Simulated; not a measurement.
Input:

La$_{3}$In:
```xyz
4
Lattice="5.0777 0.0000 0.0000 0.0000 5.0777 0.0000 0.0000 0.0000 5.0777" Properties=species:S:1:pos:R:3 pbc="T T T"
La     2.5388     2.5388     0.0000
La     0.0000     2.5388     2.5388
La     2.5388     0.0000     2.5388
In     0.0000     0.0000     0.0000
```

This is the PBE-relaxed structure.

**Question.** All from PBE in a plane-wave PAW code, unless another level is named. Predict the density of states at the Fermi level.

**Answer.** 1.9 states/eV per atom (mean over ±0.08 eV).

**Question.** Give the formation energy from the elements (no fitted shifts).

**Answer.** -0.30 eV/atom.

**Question.** And the gap with spin–orbit coupling?

**Answer.** none (metallic).

Space group Pm-3m (Cu3Au type). The first step of the workflow began from a Materials Project structure, measured or hypothetical; the Crystallography Open Database files this formula in space group No. 221, but the cells were not matched. Whether it is the stable phase at ambient conditions was not checked. Symmetry was held in the PBE relaxation; of distortions, only those at the zone centre were tested. The references are the lowest solids computed at this level, not always the standard phases. Spin–orbit coupling is left out wherever it is not named.

Potentials: the later of the program's two PAW sets.
